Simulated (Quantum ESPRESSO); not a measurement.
SiAl2GaO5N, input and log of a self-consistent run

A calculation, not a measurement. The program is pw.x of Quantum ESPRESSO 7.5 (plane-wave density functional theory). The cell is made up: 10 atoms on a corundum lattice, with randomly drawn elements, strain and displacements, not relaxed. PseudoDojo standard norm-conserving files (v0.5 for PBE, v0.4.1 for LDA and PBEsol) set the functional; there is no spin polarisation, spin-orbit coupling or dispersion term, and the masses in the input are unused placeholders.

Input:

```
&control calculation='scf', pseudo_dir='./dojo.nc.sr.pbe.v0_5.standard.upf', outdir='./o', disk_io='medium', tprnfor=.true., tstress=.true. /
&system ibrav=0, nat=10, ntyp=5, nbnd=35, ecutwfc=105.61755193, nosym=.true., tot_charge=0,
 occupations='smearing', smearing='fd', degauss=0.0018374661
/
&electrons conv_thr=7.350e-09, electron_maxstep=60, /
ATOMIC_SPECIES
Al 1.0 Al.upf
Ga 1.0 Ga.upf
N 1.0 N.upf
O 1.0 O.upf
Si 1.0 Si.upf
CELL_PARAMETERS angstrom
2.4769 1.43 4.4752
-2.4769 1.43 4.4752
0.0 -2.86 4.4752
ATOMIC_POSITIONS angstrom
Si 0.0146 -0.0262 4.7546
Al 0.0516 -0.027 1.9863
Ga 0.0084 0.0085 8.6722
Al 0.0179 0.0302 11.428
O -0.9157 1.3993 7.8278
O -0.7244 -1.5289 7.841
N 1.7776 0.1005 7.8354
O 0.9586 -1.4282 5.5541
O 0.7431 1.5548 5.6255
O -1.6942 -0.1097 5.5929
K_POINTS automatic
7 7 7 1 1 1
```

The log is shortened where brackets say so; the opening notice, blank lines, dates and the lines on written files are dropped, and the path of the files is cut. It prints rydbergs, bohrs and kilobars, and counts compression as positive stress. With no partly filled state, the Fermi energy that it prints is only some level between the filled and the empty states on the mesh, and need not lie in the true gap.

```
     Program PWSCF v.7.5
     Parallel version (MPI & OpenMP), running on       1 processor cores
     Number of MPI processes:                 1
     Threads/MPI process:                     1
     [start-up lines left out]
     bravais-lattice index     =            0
     lattice parameter (alat)  =      10.0364  a.u.
     unit-cell volume          =     641.8075 (a.u.)^3
     number of atoms/cell      =           10
     number of atomic types    =            5
     number of electrons       =        58.00
     number of Kohn-Sham states=           35
     kinetic-energy cutoff     =     105.6176  Ry
     charge density cutoff     =     422.4702  Ry
     scf convergence threshold =      7.3E-09
     mixing beta               =       0.7000
     number of iterations used =            8  plain     mixing
     Exchange-correlation= PBE
                           (   1   4   3   4   0   0   0)
     [axes and pseudopotential details left out]
   Cartesian axes
     site n.     atom                  positions (alat units)
         1        Si     tau(   1) = (   0.0027490  -0.0049331   0.8952263  )
         2        Al     tau(   2) = (   0.0097156  -0.0050837   0.3739932  )
         3        Ga     tau(   3) = (   0.0015816   0.0016004   1.6328570  )
         4        Al     tau(   4) = (   0.0033703   0.0056862   2.1517366  )
         5        O      tau(   5) = (  -0.1724138   0.2634691   1.4738680  )
         6        O      tau(   6) = (  -0.1363946  -0.2878710   1.4763534  )
         7        N      tau(   7) = (   0.3346978   0.0189228   1.4752990  )
         8        O      tau(   8) = (   0.1804913  -0.2689106   1.0457613  )
         9        O      tau(   9) = (   0.1399156   0.2927476   1.0592049  )
        10        O      tau(  10) = (  -0.3189948  -0.0206550   1.0530668  )
     number of k points=   172  Fermi-Dirac smearing, width (Ry)=  0.0018
     Number of k-points >= 100: set verbosity='high' to print them.
     Dense  grid:    94081 G-vectors     FFT dimensions: (  72,  72,  72)
     Estimated max dynamical RAM per process >     142.22 MB
     Initial potential from superposition of free atoms
     starting charge      57.9918, renormalised to      58.0000
     Starting wfcs are   45 randomized atomic wfcs
     total cpu time spent up to now is       75.9 secs
     per-process dynamical memory:   122.7 Mb
     Self-consistent Calculation
     iteration #  1     ecut=   105.62 Ry     beta= 0.70
     Davidson diagonalization with overlap
     ethr =  1.00E-02,  avg # of iterations =  2.9
     total cpu time spent up to now is      256.5 secs
     total energy              =    -356.53246168 Ry
     estimated scf accuracy    <       2.23652919 Ry
     iteration #  2     ecut=   105.62 Ry     beta= 0.70
     Davidson diagonalization with overlap
     ethr =  3.86E-03,  avg # of iterations =  2.5
     total cpu time spent up to now is      464.5 secs
     total energy              =    -357.16835189 Ry
     estimated scf accuracy    <       1.88912677 Ry
     iteration #  3     ecut=   105.62 Ry     beta= 0.70
     Davidson diagonalization with overlap
     ethr =  3.26E-03,  avg # of iterations =  2.0
     total cpu time spent up to now is      684.3 secs
     total energy              =    -357.49412366 Ry
     estimated scf accuracy    <       0.03997460 Ry
     iteration #  4     ecut=   105.62 Ry     beta= 0.70
     Davidson diagonalization with overlap
     ethr =  6.89E-05,  avg # of iterations =  6.5
     total cpu time spent up to now is      936.2 secs
     total energy              =    -357.51255872 Ry
     estimated scf accuracy    <       0.00686870 Ry
     iteration #  5     ecut=   105.62 Ry     beta= 0.70
     Davidson diagonalization with overlap
     ethr =  1.18E-05,  avg # of iterations =  6.0
     total cpu time spent up to now is     1148.0 secs
     total energy              =    -357.51317840 Ry
     estimated scf accuracy    <       0.00222425 Ry
     [iterations 6 to 7 left out]
     iteration #  8     ecut=   105.62 Ry     beta= 0.70
     Davidson diagonalization with overlap
     ethr =  8.81E-08,  avg # of iterations =  3.0
     total cpu time spent up to now is     1645.1 secs
     total energy              =    -357.51321974 Ry
     estimated scf accuracy    <       0.00000380 Ry
     iteration #  9     ecut=   105.62 Ry     beta= 0.70
     Davidson diagonalization with overlap
     ethr =  6.55E-09,  avg # of iterations =  2.7
     total cpu time spent up to now is     1802.7 secs
     total energy              =    -357.51322006 Ry
     estimated scf accuracy    <       0.00000116 Ry
     iteration # 10     ecut=   105.62 Ry     beta= 0.70
     Davidson diagonalization with overlap
     ethr =  1.99E-09,  avg # of iterations =  2.0
     total cpu time spent up to now is     1948.6 secs
     total energy              =    -357.51322022 Ry
     estimated scf accuracy    <       0.00000007 Ry
     iteration # 11     ecut=   105.62 Ry     beta= 0.70
     Davidson diagonalization with overlap
     ethr =  1.16E-10,  avg # of iterations =  3.9
     total cpu time spent up to now is     2140.2 secs
     total energy              =    -357.51322024 Ry
     estimated scf accuracy    <       0.00000001 Ry
     iteration # 12     ecut=   105.62 Ry     beta= 0.70
     Davidson diagonalization with overlap
     ethr =  2.22E-11,  avg # of iterations =  2.0
     total cpu time spent up to now is     2286.9 secs
     End of self-consistent calculation
     Number of k-points >= 100: set verbosity='high' to print the bands.
     the Fermi energy is    10.7785 ev
!    total energy              =    -357.51322024 Ry
     estimated scf accuracy    <          2.2E-09 Ry
     smearing contrib. (-TS)   =      -0.00000000 Ry
     internal energy E=F+TS    =    -357.51322024 Ry
     The total energy is F=E-TS. E is the sum of the following terms:
     one-electron contribution =    -112.36046962 Ry
     hartree contribution      =     102.11499449 Ry
     xc contribution           =     -97.99277114 Ry
     ewald contribution        =    -249.27497397 Ry
     convergence has been achieved in  12 iterations
     Forces acting on atoms (cartesian axes, Ry/au):
     atom    1 type  5   force =    -0.03526696   -0.04304851   -0.08523526
     atom    2 type  1   force =    -0.03500611   -0.01270800    0.05160682
     atom    3 type  2   force =     0.07075245   -0.01228490   -0.07021296
     atom    4 type  1   force =     0.00692094   -0.00662807    0.05545407
     atom    5 type  4   force =    -0.05676266    0.07959217   -0.00752097
     atom    6 type  4   force =    -0.00433673   -0.07074032   -0.00418725
     atom    7 type  3   force =     0.02447897    0.07422727    0.03919978
     atom    8 type  4   force =    -0.02960210    0.03854475    0.03473330
     atom    9 type  4   force =    -0.01625846   -0.07635189   -0.01455428
     atom   10 type  4   force =     0.07508066    0.02939751    0.00071675
     Total force =     0.257568     Total SCF correction =     0.000048
     Computing stress (Cartesian axis) and pressure
          total   stress  (Ry/bohr**3)                   (kbar)     P=     -113.02
  -0.00073502  -0.00018052   0.00005038         -108.12      -26.56        7.41
  -0.00018052  -0.00085763  -0.00012659          -26.56     -126.16      -18.62
   0.00005038  -0.00012659  -0.00071226            7.41      -18.62     -104.78
     init_run     :     71.58s CPU     75.66s WALL (       1 calls)
     electrons    :   2150.81s CPU   2211.06s WALL (       1 calls)
     forces       :     18.39s CPU     18.57s WALL (       1 calls)
     stress       :     72.13s CPU     72.31s WALL (       1 calls)
     [timing details left out]
     PWSCF        :  38m33.43s CPU  39m40.40s WALL
     JOB DONE.
```

In other units: free energy -4864.215 eV for the cell, pressure -11.30 GPa, largest force component 2.191 eV/Å. This run is the check on a run of the same cell at a cutoff of 1143 eV and k mesh 5 x 5 x 5: rerunning at a cutoff of 1437 eV and k mesh 7 x 7 x 7 moved values by no more than 0.003 eV in energy, 0.02 GPa in stress and 0.002 eV/Å in force.